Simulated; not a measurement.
AuI in space group P4_2/ncm (No. 138; Au on 4c, I on 4e) under volume change, r²SCAN+D4 in a plane-wave PAW code, shape and atoms relaxed at each volume.

```
V (Å³/atom)  E − E(relaxed) (meV/atom)  P (GPa)  gap on the k-mesh (eV)
-----------  -------------------------  -------  ----------------------
29.882                            16.5     2.09                    1.43
30.867                             6.6     1.19                    1.56
31.852                             1.5     0.52                    1.68
32.837                             0.0     0.00                    1.79
33.822                             1.2    -0.36                    1.88
34.808                             4.3    -0.62                    1.98
35.793                             8.6    -0.80                    2.07
```

**Question.** What does a third-order Birch–Murnaghan fit give for V₀, B₀ and B′?

**Answer.** V₀ = 32.85 Å³/atom, B₀ = 14.4 GPa, B′ = 9.5.

**Question.** How does the gap respond to pressure near equilibrium?

**Answer.** dE_g/d ln V ≈ 3.5 eV, so dE_g/dP = −(dE_g/d ln V)/B₀ ≈ -240 meV/GPa (for the gap sampled on this mesh).

The first step of the workflow began from a Materials Project structure, measured or hypothetical; the Crystallography Open Database files this formula in space group No. 138, but the cells were not matched. Its standing as an ambient phase is unchecked. Symmetry was held in the r²SCAN+D4 relaxation; its stability against distortions is not shown here. Scalar-relativistic: spin–orbit coupling is off unless named, which matters more the heavier the elements.

Potentials: the later of the program's two PAW sets.
